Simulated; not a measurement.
According to PBE+D3(BJ) (plane waves, PAW), SiO in the orthorhombic phase (Pnma; Si on 4c, O on 4c) relaxes to a = 8.034 Å, b = 2.600 Å, c = 4.500 Å. Against the elements it lies at -1.40 eV/atom, with no fitted shifts.

Electronic character: metallic (no gap).

The start of the workflow was typed in or built on a structure type; neither database checked (COD, Materials Project) lists it. Its standing as an ambient phase is unchecked. The cell was relaxed with PBE+D3(BJ) under the symmetry of its start; whether a distortion lowers the energy is not shown. A small band overlap can be real or an error of a semilocal functional. The references are the lowest solids computed at this level, not always the standard phases (solids in place of the gases).

Potentials: the earlier of the program's two PAW sets.
